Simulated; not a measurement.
CeP:
```
CeP
1.0
    0.00000     2.96357     2.96357
    2.96357     0.00000     2.96357
    2.96357     2.96357     0.00000
Ce P
1 1
Direct
  0.00000   0.00000   0.00000
  0.50000   0.50000   0.50000
```
Starting moments (μB, in the order of the atoms Ce P): 1.0 0.0.

Relaxed with r²SCAN. Special points in fractions of this cell's reciprocal vectors: Γ (0.000, 0.000, 0.000); X (0.500, 0.000, 0.500); U (0.625, 0.250, 0.625); K (0.375, 0.375, 0.750); L (0.500, 0.500, 0.500); W (0.500, 0.250, 0.750).

Task: List the band energies nearest the Fermi level at these points for plane-wave PAW r²SCAN.

Result: In eV from the Fermi level; about four levels below and three above (degenerate sets whole), none deeper than 8.9 eV; points with the same levels are listed once.

```tsv
k	below	above
Γ ↑	-1.01 -1.01 -1.01 -0.24	1.17 1.17 1.17
X ↑	-1.10 -1.10 -0.80 -0.01	0.83 1.10 1.10
U ↑	-2.54 -1.96 -1.84 -0.01	0.41 0.79 0.91
L ↑	-4.06 -2.60 -2.60 -0.10	0.80 0.84 0.84
W ↑	-2.60 -1.93 -1.93 -0.01	0.69 0.69 0.88
Γ ↓	-0.78 -0.78 -0.78	1.39 1.39 1.39
X ↓	-1.80 -0.98 -0.98 -0.57	1.58 1.63 1.68 1.68
U ↓	-2.46 -1.86 -1.83	0.73 1.55 1.57
L ↓	-8.87 -3.98 -2.61 -2.61	1.43 1.48 1.48
W ↓	-2.61 -1.83 -1.83	1.26 1.26 1.64 1.64
```

Space group Fm-3m (rock salt). The workflow started from an entry of the Crystallography Open Database (COD). Its standing as an ambient phase is unchecked. Symmetry was held in the r²SCAN relaxation; its stability against distortions is not shown here. The final state is ferromagnetic, chosen from 3 collinear starts compared on coarse meshes (ties went to the first, and starts can fall back to one state), not a proven ground state. The 4f shell is in the valence, and the state reached may lie above the lowest one. Other orbital occupations within this spin state were not tried. No Hubbard U is applied. Scalar-relativistic: spin–orbit coupling is off unless named, which matters more the heavier the elements.

Potentials: the later of the program's two PAW sets.
